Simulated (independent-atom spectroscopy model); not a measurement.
Simulated microprobe data: single-scattering Monte Carlo (8000 tracks, Dirac elastic cross sections, Joy-Luo stopping), k-ratios against notional pure-element standards, absorption on the way out, no fluorescence or Coster-Kronig feeding. H to Be give no line.

Q: At 10 keV and take-off angle 40° a compound of density 2.281 g/cm³ gives the k-ratios Na Kα 0.189, Mg Kα 0.0982, Cl Kα 0.636. It holds only these elements. What is its simplest formula?

A: The composition follows by iterating the matrix correction: Na₂MgCl₄, with mass fractions Na 21.7 %, Mg 11.5 %, Cl 66.9 %. The matrix corrections, mass fraction over k-ratio, are Na 1.15, Mg 1.17, Cl 1.05; the escaping fractions of the generated X-rays are Na 0.77, Mg 0.75, Cl 0.95.

Run: 0.43 s of CPU time on 1 thread of Intel(R) Xeon(R) Processor @ 2.60GHz (shared host), peak memory 0.87 GiB. The time includes the standards where they had not yet been cached.
